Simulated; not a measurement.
LaSi₂Ni₂:
Space group I4/mmm (No. 139); a = b = 4.120 Å, c = 9.690 Å, α = β = γ = 90.00°

```json
[
 {"atom": "Ni", "site": "4d", "symmetry": "-4m2", "x": "0.0000", "y": "0.5000", "z": "0.2500"},
 {"atom": "La", "site": "2a", "symmetry": "4/mmm", "x": "0.0000", "y": "0.0000", "z": "0.0000"},
 {"atom": "Si", "site": "4e", "symmetry": "4mm", "x": "0.0000", "y": "0.0000", "z": "0.3670"}
]
```
(The calculation used a cell of 5 atoms; values per cell refer to that cell.)

Relaxed at zero pressure with PBE (plane waves, PAW).

The volume is raised by 6 % and shape and atoms relax at that volume. What pressure results, and how do the axes share the change?

-5.9 GPa; a 1.6 %, b 1.6 %, c 2.7 %; the energy rises by 19 meV/atom.

Give the new structure.


Space group I4/mmm (No. 139); a = b = 4.1862 Å, c = 9.9487 Å, α = β = γ = 90.00°

```csv
atom,site,symmetry,x,y,z
Ni,4d,-4m2,0.0000,0.5000,0.2500
La,2a,4/mmm,0.0000,0.0000,0.0000
Si,4e,4mm,0.0000,0.0000,0.3635
```

The phase is kept; no other phase was compared at this pressure.

The workflow started from an entry of the Crystallography Open Database (COD). Its standing as an ambient phase is unchecked. Symmetry was held in the PBE relaxation; whether a distortion lowers the energy is not shown. The workflow began spin-polarised and lost its moments. Scalar-relativistic: spin–orbit coupling is off unless named, which matters more the heavier the elements.

Potentials: the later of the program's two PAW sets.
